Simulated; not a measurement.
**Fields on a plane of KNbO3 (space group Amm2)**

```
CELL_PARAMETERS angstrom
      3.96170     0.00000     0.00000
      0.00000     2.84225     2.85152
      0.00000    -2.84225     2.85152
ATOMIC_POSITIONS crystal
  K  0.50000 0.51259 0.51259
  Nb 0.00000 0.00013 0.00013
  O  0.00000 0.53310 0.02878
  O  0.00000 0.02878 0.53310
  O  0.50000 0.03341 0.03341
```

The slice is a (010) plane (indices of the conventional cell) through the point (0.000, 0.029, 0.533) (fractional), spanned by u = [100] and v = [011] in vectors of this cell: u (3.96 Å) and v (5.70 Å, at 90° to u). It covers one period; positions are fractions (u, v).

Atoms on it: O at (0.00, 0.50); O at (0.00, 0.00).

Level of theory: PBEsol (plane waves to 420 eV, PAW, scalar-relativistic). k mesh 8×8×8. Near the nuclei the fields are pseudised (PAW); where an atom keeps semicore shells as valence, they peak there. KNbO3 is run without spin polarisation. KNbO3 was relaxed with its symmetry unable to fall.

```
|xx88998844000000000044889988|
|9999996611000000000011669999|
|8888662200000000000000226688|
|2222110000000000000000001122|
|0000000000000000000000000000|
|3333220000000000000000002233|
|8888663300000000000000336688|
|9999996611000000000011669999|
|xx88998844000000000044889988|
|xxxx9999550000000000559999xx|
|xx88998844000000000044889988|
|9999996611000000000011669999|
|8888662200000000000000226688|
|2222110000000000000000001122|
|0000000000000000000000000000|
|3322220000000000000000002222|
|8888663300000000000000336688|
|9999996622000000000022669999|
|xx88998844000000000044889988|
|xxxx9999550000000000559999xx|
```
Scale: ten equal steps from 0.01 (start of '0') to 0.83 (end of '9'), in the order '0123456789'. Values: electron localisation function (ELF). The map has 14 points along u (two characters each, u = 0 at the left) and 20 along v (v = 0 in the bottom row). Points within 0.4 Å of a nucleus are blanked (x), as the pseudised field means little there.

```
|*@*:       :*@|
|++:.       .:+|
|..           .|
|              |
|              |
|              |
|..           .|
|*+:.       .:+|
|*@*:       :*@|
| @%:       :%@|
|*@*:       :*@|
|++:.       .:+|
|..           .|
|              |
|              |
|              |
|..           .|
|++:.       .:+|
|*@*:       :*@|
| @%:       :%@|
```
Scale: ten equal steps from 0.001 (start of ' ') to 0.246 (end of '@'), in the order ' .:-=+*#%@'. Values: density of the highest valence band (whole band, smooth part) in e/Å³. The map has 14 points along u (one character each, u = 0 at the left) and 20 along v (v = 0 in the bottom row).
